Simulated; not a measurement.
**Be3Ir: what symmetry allows forces and stress to be**

```xyz
4
Lattice="-1.6316 1.6316 3.6256 1.6316 -1.6316 3.6256 1.6316 1.6316 -3.6256" Properties=species:S:1:pos:R:3 pbc="T T T"
Be    0.0000    1.6316    1.9028
Be    1.6316    0.0000    1.8128
Be    0.0000    0.0000    3.6256
Ir    0.0000    0.0000    0.0000
```

The calculation used DFT PBEsol, scalar-relativistic, plane waves, PAW.

Plane waves to 420 eV, a k mesh through Γ of 16×16×16 on the computed 4-atom cell and Gaussian smearing (0.10 eV); no spin polarisation.

This distorted cell has space group Imm2, with 4 operations.

Q: Without a calculation: in which directions can each atom feel a force?

A: A force must be left unchanged by every operation that keeps its atom in place, so it lies in the space that those operations leave fixed. Atoms that the group maps onto each other feel forces of one size.
```
atom site symmetry operations at the site equivalent to atom allowed force (Cartesian)
 Be1            mm2                       4                   1   along (0.00, 0.00, 1.00)
 Be2            mm2                       4                   2   along (0.00, 0.00, 1.00)
 Be3            mm2                       4                   3   along (0.00, 0.00, 1.00)
 Ir4            mm2                       4                   4   along (0.00, 0.00, 1.00)
```

That leaves 4 independent force components of 12, tied by 1 condition that the forces sum to zero, so 3 remain. A relaxation in this cell that keeps the symmetry moves the atoms in these directions alone.

Q: And the stress tensor?

A: It must be invariant under the point group, which leaves 3 independent components: yz, xz, xy vanish.

Q: Do the computed values obey this?

A: Yes. Forces (eV/Å):
```
Be1  0.000  0.000 -0.689
Be2  0.000  0.000  0.145
Be3  0.000  0.000  0.090
Ir4  0.000  0.000  0.454
```

Stress (GPa, compression positive, xx yy zz yz xz xy): -1.05 -2.94 -2.19 0.00 0.00 0.00. The program imposes the same operations on density, forces and stress, so this confirms the analysis and is no independent test of the calculation.

Spin–orbit coupling is left out, which can shift energies with elements as heavy as these.

Run time: the PBEsol single point behind this (4 atoms in its input) took 19 s of wall time on one thread (processor not recorded). Launch command: `dft run input.yaml --threads 1 --pin off --max-ram 1331MiB --backend cpu --events-out ev --progress --plain --runs-dir out`. The program was a development build.
